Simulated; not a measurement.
Here is the system:

TeW:
```xyz
2
Lattice="3.3005 0.0000 0.0000 0.0000 3.3005 0.0000 0.0000 0.0000 3.3005" Properties=species:S:1:pos:R:3 pbc="T T T"
W      0.0000     0.0000     0.0000
Te     1.6503     1.6503     1.6503
```

This is the PBEsol-relaxed structure.

**Question.** All from PBEsol (plane waves, PAW), unless another level is named. Give the Poisson's ratio.

**Answer.** 0.24.

**Question.** And the highest zone-centre frequency?

**Answer.** 135 cm⁻¹.

**Question.** Next, the elastic constants (relaxed ions, GPa)?

**Answer.** C11 = 361, C12 = 109, C44 = 122.

Space group Pm-3m (CsCl type). The cell is a constructed one: a structure type filled with these elements; neither database checked (COD, Materials Project) lists it. Whether it is the stable phase at ambient conditions was not checked. Symmetry was held in the PBEsol relaxation; its stability against distortions is not shown here. No spin polarisation was allowed. As this level gives no gap, shear constants depend on the k-mesh and smearing (Fermi–Dirac, 0.1 eV here). As this level gives no gap, phonon frequencies hold no LO–TO term and depend on the k-mesh and smearing (Fermi–Dirac, 0.1 eV here). Spin–orbit coupling is left out wherever it is not named.

Potentials: the earlier of the program's two PAW sets. The files were generated under PBE; for other functionals the program regenerates the frozen cores, and for LDA and PBEsol the local potential too.
